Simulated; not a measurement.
SiGe: an elastic constant from a strain scan

Theory: DFT PBE, scalar-relativistic, plane waves, PAW. Cutoff 420 eV, Γ-centred 12×12×6 k-points, Gaussian smearing of 0.03 eV. No spin polarisation. Energies are free energies at this smearing, counted from the undisturbed cell; pressure is positive in compression.

The starting cell (relaxed at this level; it needn't be the usual structure):

```
Si Ge
1.0
     3.94297    0.00000    0.00000
    -1.97148    3.41471    0.00000
     0.00000    0.00000    6.50999
Si Ge
2 2
Direct
  0.66667 0.33333 0.87464
  0.33333 0.66667 0.37464
  0.66667 0.33333 0.50036
  0.33333 0.66667 0.00036
```

The cell is strained by ε times the Voigt pattern (0, 0, 0, 0, 1, 0) (xx, yy, zz, yz, xz, xy; engineering shear) with fractional coordinates fixed. The cell holds 4 atoms in V0 = 87.65 Å³. The stress column is τ = (1/V0) dE/dε, got from the stress tensor σ (compression positive) at each point as −det(1 + εP) σ : P(1 + εP)⁻¹, with P the pattern as a tensor.

```csv
ε,ΔE (meV/atom),τ (GPa)
-0.0525,10.231,-2.845
-0.0450,7.520,-2.441
-0.0375,5.224,-2.035
-0.0300,3.345,-1.629
-0.0225,1.882,-1.222
-0.0150,0.837,-0.815
-0.0075,0.209,-0.408
0.0000,0.000,0.000
0.0075,0.209,0.408
0.0150,0.837,0.815
0.0225,1.882,1.222
0.0300,3.345,1.629
0.0375,5.224,2.035
0.0450,7.520,2.441
0.0525,10.231,2.845
0.0600,?,?
```

Question: Which combination of elastic constants does this scan measure, and how large is it?

Answer: For small ε, τ = τ0 + Kε with K = pᵀCp, which for this pattern is C55 in the Cartesian frame shown. The parabola through τ at ε = -0.0075, 0 and 0.0075 has slope K = 54 GPa at zero. The energies per cell, E = NΔE, of the same two points give K = 2[E(ε₊)/ε₊ − E(ε₋)/ε₋]/[(ε₊ − ε₋)V0] = 54 GPa, in agreement. These are clamped-ion values.

Question: Predict the withheld row at ε = 0.0600 from the harmonic law, and compare.

Answer: ΔE = V0(τ0 ε + Kε²/2)/N = 13.382 meV/atom and τ = 3.26 GPa. The calculation gives 13.357 meV/atom and 3.25 GPa, a miss of 0.2 % of the harmonic energy, so the harmonic law still holds here.

Forces appear on the atoms along this scan, and letting them relax would lower the energy and soften the response.

Timing: 9 of the runs behind this (PBE single point; inputs of 4 atoms) took 3.9 to 17 s of wall time each (median 13 s), on one thread of AMD EPYC 9R45 (Zen 5). Launch command: `dft run input.yaml --threads 1 --pin off --max-ram 2560MiB --backend cpu --events-out ev --progress --plain --runs-dir out`. The hosts were shared, and the program was a development build.
